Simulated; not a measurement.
Relaxed-ion elastic tensor of InPd3N (anti-perovskite, Pm-3m) in GPa (Voigt order), r²SCAN in a plane-wave PAW code; density 10.19 g/cm³, 14.60 Å³ per atom.

```
 262   127   127   0.0   0.0   0.0
 127   262   127   0.0   0.0   0.0
 127   127   262   0.0   0.0   0.0
 0.0   0.0   0.0  32.8   0.0   0.0
 0.0   0.0   0.0   0.0  32.8   0.0
 0.0   0.0   0.0   0.0   0.0  32.8
```

Is the crystal mechanically stable?

Yes: the smallest eigenvalue of C is 32.8 GPa.

Work out the Voigt, Reuss and Hill averages.

K_V = 172, K_R = 172, K_H = 172; G_V = 46.7, G_R = 41.3, G_H = 44.0 GPa.

Give Young's modulus, Poisson's ratio, Pugh's ratio and the universal anisotropy index.

E = 9KG/(3K + G) = 122 GPa; ν = 0.38; K/G = 3.91 (ductile by the Pugh limit of 1.75); A_U = 5G_V/G_R + K_V/K_R − 6 = 0.65.

Estimate the sound speeds and the Debye temperature.

v_l = √((K + 4G/3)/ρ) = 4750 m/s, v_t = √(G/ρ) = 2080 m/s, mean 2350 m/s; Θ = (h/k)(3n/4πV)^(1/3) v_m = 286 K.

Give the Zener ratio and Young's modulus along [100], [110] and [111].

A = 2C44/(C11 − C12) = 0.49; 1/E = S11 − 2(S11 − S12 − S44/2)Γ with Γ = 0, 1/4, 1/3 gives 179, 105, 92.4 GPa.

The start of the workflow was typed in or built on a structure type; neither database checked (COD, Materials Project) lists it. Whether it is the stable phase at ambient conditions was not checked. The cell was relaxed with r²SCAN under the symmetry of its start; its stability against distortions is not shown here. The run is not spin-polarised. As this level gives no gap, shear constants depend on the k-mesh and smearing (Fermi–Dirac, 0.1 eV here).

Potentials: the earlier of the program's two PAW sets. The files were generated under PBE; for other functionals the program regenerates the frozen cores, and for LDA and PBEsol the local potential too.
